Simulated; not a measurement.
In plane-wave PAW r²SCAN, AlN in the hexagonal phase (P6_3mc; Al on 2a, Al on 2b, N on 2a, N on 2b) relaxes to a = 3.097 Å, c = 10.034 Å. Al on 2a has 4 nearest neighbours from 1.89 Å (tetrahedral); Al on 2b has 4 nearest neighbours from 1.89 Å (tetrahedral); N on 2a has 4 nearest neighbours from 1.89 Å (tetrahedral); N on 2b has 4 nearest neighbours from 1.89 Å (tetrahedral). Its formation energy from the elements is -1.61 eV/atom, with no fitted shifts.

The Kohn–Sham gap is 4.67 eV (indirect). The valence maximum lies at Γ and the conduction minimum at M (3 equivalent valleys). HSE06 on the same cell gives 5.31 eV. The electron mass is 0.40, 0.43, 0.50 mₑ (principal values). The hole mass is 0.25, 4.5, 4.5 mₑ (principal values).

An equation-of-state fit gives a bulk modulus of 210 GPa. The relaxed-ion elastic constants in GPa are C11 = 405, C12 = 144, C13 = 90.5, C33 = 435, C44 = 118. The elastic constants imply a Debye temperature near 964 K. Perturbation theory gives ε∞ = 4.20 (xx = yy), 4.30 (zz). Letting the ions move raises it to ε0 = 7.88 (xx = yy), 8.51 (zz). Born charges are Al +2.53 to +2.59, N -2.56 e. The phonon dispersion is stable (no imaginary branch). Without the LO–TO term the highest mode at Γ lies at 105.8 meV. Bader charges are Al +2.48, N -2.48 e.

A made-up cell: these elements were put on the sites of a structure type. Its sites differ from those of the usual phase in this space group: another stacking or structure type. Symmetry was held in the r²SCAN relaxation. The references are the lowest solids computed at this level, not always the standard phases (solids in place of the gases).

Potentials: the later of the program's two PAW sets.
